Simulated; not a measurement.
NbB2 (MoSi2 or CaC2 type, I4/mmm) at seven volumes, PBEsol in a plane-wave PAW code, shape and atoms relaxed at each. One row is withheld.

```json
[
 {"V (Å³/atom)": "9.679", "P (GPa)": "24.37"},
 {"V (Å³/atom)": "9.998", "P (GPa)": "15.01"},
 {"V (Å³/atom)": "10.317", "P (GPa)": "6.95"},
 {"V (Å³/atom)": "10.636", "P (GPa)": "0.00"},
 {"V (Å³/atom)": "10.955", "P (GPa)": "-5.98"},
 {"V (Å³/atom)": "11.274", "P (GPa)": "-11.11"},
 {"V (Å³/atom)": "11.593", "P (GPa)": "?"}
]
```

### Question
Fit the shown pressures and predict the withheld one.

### Answer
P = (3/2)B₀(x^(7/2) − x^(5/2))[1 + (3/4)(B′ − 4)(x − 1)] with x = (V₀/V)^(2/3). Least squares on the six rows gives V₀ = 10.636 Å³/atom, B₀ = 214 GPa, B′ = 3.96. At V = 11.593, x = 0.9442 and P = -15.55 GPa. The run itself gave -15.52 GPa.

The cell is a constructed one: a structure type filled with these elements; neither database checked (COD, Materials Project) lists it. COD files the formula under space group No. 191, so this cell is another polymorph or a model. Its standing as an ambient phase is unchecked. The cell was relaxed with PBEsol under the symmetry of its start; of distortions, only those at the zone centre were tested. No spin polarisation was allowed.

Potentials: the earlier of the program's two PAW sets. The files were generated under PBE; for other functionals the program regenerates the frozen cores, and for LDA and PBEsol the local potential too.
